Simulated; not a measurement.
Simulated powder pattern, Mo Kα, λ = 0.71073 Å (kinematic, ideal powder, no thermal factors, no anomalous dispersion; the 30 strongest lines at most, above 1 %, up to 2θ = 45°):

```json
[
 {"2θ (°)": "6.16", "d (Å)": "6.614", "I/Imax (%)": "87"},
 {"2θ (°)": "14.27", "d (Å)": "2.860", "I/Imax (%)": "35"},
 {"2θ (°)": "14.61", "d (Å)": "2.796", "I/Imax (%)": "8.4"},
 {"2θ (°)": "15.56", "d (Å)": "2.625", "I/Imax (%)": "16"},
 {"2θ (°)": "17.03", "d (Å)": "2.400", "I/Imax (%)": "100"},
 {"2θ (°)": "18.55", "d (Å)": "2.205", "I/Imax (%)": "7.2"},
 {"2θ (°)": "21.09", "d (Å)": "1.942", "I/Imax (%)": "55"},
 {"2θ (°)": "23.49", "d (Å)": "1.746", "I/Imax (%)": "5.7"},
 {"2θ (°)": "24.82", "d (Å)": "1.653", "I/Imax (%)": "11"},
 {"2θ (°)": "24.85", "d (Å)": "1.651", "I/Imax (%)": "32"},
 {"2θ (°)": "25.63", "d (Å)": "1.602", "I/Imax (%)": "17"},
 {"2θ (°)": "26.05", "d (Å)": "1.577", "I/Imax (%)": "1.9"},
 {"2θ (°)": "28.75", "d (Å)": "1.431", "I/Imax (%)": "10"},
 {"2θ (°)": "28.78", "d (Å)": "1.430", "I/Imax (%)": "5.1"},
 {"2θ (°)": "29.46", "d (Å)": "1.398", "I/Imax (%)": "2.8"},
 {"2θ (°)": "30.29", "d (Å)": "1.360", "I/Imax (%)": "20"},
 {"2θ (°)": "31.20", "d (Å)": "1.322", "I/Imax (%)": "10"},
 {"2θ (°)": "32.82", "d (Å)": "1.258", "I/Imax (%)": "15"},
 {"2θ (°)": "34.46", "d (Å)": "1.200", "I/Imax (%)": "1.8"},
 {"2θ (°)": "35.41", "d (Å)": "1.168", "I/Imax (%)": "21"},
 {"2θ (°)": "37.40", "d (Å)": "1.109", "I/Imax (%)": "11"},
 {"2θ (°)": "38.36", "d (Å)": "1.082", "I/Imax (%)": "4.1"},
 {"2θ (°)": "38.38", "d (Å)": "1.081", "I/Imax (%)": "4.1"},
 {"2θ (°)": "38.91", "d (Å)": "1.067", "I/Imax (%)": "2.3"},
 {"2θ (°)": "39.57", "d (Å)": "1.050", "I/Imax (%)": "17"},
 {"2θ (°)": "40.27", "d (Å)": "1.032", "I/Imax (%)": "3.9"},
 {"2θ (°)": "41.60", "d (Å)": "1.001", "I/Imax (%)": "14"},
 {"2θ (°)": "43.52", "d (Å)": "0.959", "I/Imax (%)": "5.8"},
 {"2θ (°)": "43.77", "d (Å)": "0.953", "I/Imax (%)": "5.2"},
 {"2θ (°)": "44.25", "d (Å)": "0.944", "I/Imax (%)": "3.0"}
]
```

The pattern belongs to a structure relaxed with DFT-r²SCAN+D4 with PAW potentials.

Task: Which of these materials gives this?
A. CoCl2, R-3m (Co on 3a, Cl on 6c)
B. WSe2, P6_3/mmc (W on 2c, Se on 4f)
C. PbS, rock salt

Result: B, WSe2, P6_3/mmc (W on 2c, Se on 4f)

Task: Give the lattice parameters.

Result: a = 3.303 Å, c = 13.227 Å.

The cell was relaxed with r²SCAN+D4 under the symmetry of its start. The run is not spin-polarised. Spin–orbit coupling is left out wherever it is not named.

Potentials: the later of the program's two PAW sets.
